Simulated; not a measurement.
ZrCd (space group P4/nmm)

```
ZrCd
1.0
    3.14484     0.00000     0.00000
    0.00000     3.14484     0.00000
    0.00000     0.00000     8.82742
Zr Cd
2 2
Cartesian
  0.00000   1.57242   7.68816
  1.57242   0.00000   1.13926
  0.00000   1.57242   3.38345
  1.57242   0.00000   5.44397
```

Equation-of-state scan: isotropic scaling of the cell above, V₀ being its volume. The atoms relax within the cell's symmetry.

The numbers are results of r2SCAN (plane waves to 500 eV, PAW, scalar-relativistic), not measurements. k mesh 15×15×6 (Γ-centred), Fermi-Dirac smearing 0.05 eV. Energies are smeared free energies. Stress and pressure are positive under compression. This structure of ZrCd comes from the Materials Project and wasn't matched to a measured cell, so whether it has been observed is unchecked. ZrCd is run without spin polarisation. ZrCd was relaxed with its symmetry unable to fall. The zero of ΔE is the relaxed starting cell.

### Question
Predict the ΔE (kJ/mol of atoms) and P (GPa) at V/V₀ = 0.840, 0.920, 0.947, 0.973, 1.027, 1.080, 1.107, 1.160.

### Answer
| V/V₀ | ΔE (kJ/mol of atoms) | P (GPa) |
|---|---|---|
| 0.840 | 20.0 | 22.2 |
| 0.920 | 4.2 | 8.7 |
| 0.947 | 1.8 | 5.4 |
| 0.973 | 0.4 | 2.5 |
| 1.027 | 0.4 | -2.2 |
| 1.080 | 3.2 | -5.6 |
| 1.107 | 5.3 | -6.9 |
| 1.160 | 10.9 | -8.9 |

(Under strain, the slope of the energy per volume gives the stress and its curvature an elastic modulus.)
